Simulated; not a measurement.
Candidates compared on computed values. The energy that a pulse needs to warm a small volume, and the thermal time constant, scale with heat capacity per volume.

The yardstick is α-quartz SiO2. A cube of 10 nm edge is warmed by 100 K from 300 K, with the heat capacity held at its 300 K value. All rows have a gap.

Computed with a plane-wave PAW program. C_V, highest phonon, zero-point energy, vibrational entropy: LDA, harmonic phonons over the whole zone; volume per atom: LDA, relaxed cell.

Model phases, started by placing the elements on a structure type or from a typed cell, with no claim that they are known: 4H-CdSe. Runs started from generated or typed cells of the structure named: Mg2Ge; CuI; SnO2; ZnO; MgO; ZnS. No claim is made that these are known or stable phases: ZrO2 (Pnma, oP12); CdZn3S4 (P-43m, cP8). Over 15 meV/atom above the lowest phase of their formula at hand: polar orthorhombic HfO2 (21 meV/atom, r²SCAN), ZrO2 (Pnma, oP12) (29 meV/atom, r²SCAN). Spin–orbit coupling is left out unless named.

Working rules: share of the Dulong–Petit value = C_V/24.94; C per volume = C_V/(0.6022 V); energy = C per volume × edge³ × ΔT, with 1 nm³ = 10⁻²¹ cm³.

| crystal | C_V at 300 K (J/(K·mol of atoms)) | V (Å³/atom) | highest phonon (cm⁻¹) | zero-point energy (meV/atom) | vibrational entropy at 300 K (J/(K·mol of atoms)) | share of 3R (%) | C per volume (J/(K·cm³)) | energy (fJ) |
|---|---|---|---|---|---|---|---|---|
| Mg2Ge (anti-fluorite) | 23.1 | 20.70 | 337 | 36 | 29.6 | 93 | 1.853 | 0.19 |
| CuI (zinc blende) | 24.2 | 25.18 | 171 | 22 | 43.2 | 97 | 1.596 | 0.16 |
| SnO2 (rutile) | 18.6 | 11.86 | 759 | 70 | 18.3 | 75 | 2.604 | 0.26 |
| α-quartz SiO2, reference | 14.9 | 12.23 | 1233 | 104 | 14.3 | 60 | 2.023 | 0.20 |
| NaF (rock salt) | 22.2 | 11.41 | 427 | 45 | 24.1 | 89 | 3.231 | 0.32 |
| polar orthorhombic HfO2 (Pca2₁) | 18.8 | 10.73 | 792 | 69 | 18.6 | 75 | 4.218 | 0.42 |
| BaF2 (fluorite) | 23.1 | 18.40 | 353 | 35 | 30.8 | 93 | 2.085 | 0.21 |
| ZnO (wurtzite) | 19.8 | 11.33 | 564 | 60 | 22.0 | 79 | 2.902 | 0.29 |
| MgO (rock salt) | 18.3 | 8.99 | 715 | 75 | 13.4 | 73 | 3.380 | 0.34 |
| α-cristobalite SiO2 | 14.9 | 14.01 | 1239 | 104 | 14.9 | 60 | 1.766 | 0.18 |
| ZrO2 (Pnma, oP12) | 18.7 | 10.98 | 740 | 70 | 17.1 | 75 | 2.828 | 0.28 |
| ZnS (zinc blende) | 22.3 | 18.58 | 353 | 41 | 28.7 | 89 | 1.993 | 0.20 |
| CdZn3S4 (P-43m, cP8) | 22.5 | 19.80 | 343 | 39 | 30.5 | 90 | 1.887 | 0.19 |
| 4H-CdSe | 24.0 | 27.11 | 205 | 24 | 42.7 | 96 | 1.470 | 0.15 |

In one row the value of «C per volume (J/(K·cm³))» was worked out wrongly and carried along the row. Which row, and what follows once it is corrected?

The row of polar orthorhombic HfO2 shows 4.218. From its own inputs, heat capacity per volume: 18.8/(0.6022 × 10.73) = 2.909 J/(K·cm³). Carried on: energy: 2.909 × 10³ × 100 × 10⁻⁶ = 0.29 fJ. The other rows agree with the rules.

With the correction: Ranking by heat capacity per volume, lowest first: 4H-CdSe (1.470 ± 0.079), CuI (1.596 ± 0.086), α-cristobalite SiO2 (1.766 ± 0.095) ≈ Mg2Ge (1.853 ± 0.10) ≈ CdZn3S4 (P-43m, cP8) (1.887 ± 0.10) ≈ ZnS (1.993 ± 0.11) ≈ α-quartz SiO2 (2.023 ± 0.11) ≈ BaF2 (2.085 ± 0.11), SnO2 (2.604 ± 0.14), ZrO2 (Pnma, oP12) (2.828 ± 0.15) ≈ ZnO (2.902 ± 0.16) ≈ polar orthorhombic HfO2 (2.909 ± 0.16), NaF (3.231 ± 0.17) ≈ MgO (3.380 ± 0.18). The ± follows from allowances picked for this note (C_V 2 %, volume per atom 4 %, 3 % for the model), carried to first order and added in quadrature; ≈ joins neighbours closer than their two ± added in quadrature. On this figure 4 of 13 candidates do clearly better than the reference.

Constant-volume harmonic values; C_P is higher, by little in stiff crystals and by several percent in soft ones. Where several phases of a formula are at hand, those over 0.1 eV/atom above the lowest were not drawn (by r²SCAN where it compared them, else by the largest value; a layered or molecular lowest phase counts only with a dispersion term); other phases could lie lower still. Rows were sampled with a lean to familiar crystals, related or not, whatever their agreement with measurement; tables with many equal figures were not kept. Limits of the draw: crystals with a gap; no unfamiliar magnets, and cubic perovskites only if shown or known to be stable. As a rule kept out of such tables: 4f compounds, open-shell compounds run without a Hubbard term, cells found unstable in the tests at hand, cells close to a higher symmetry, and runs set to a pressure or over 12 % in volume from the crystal's fullest run.
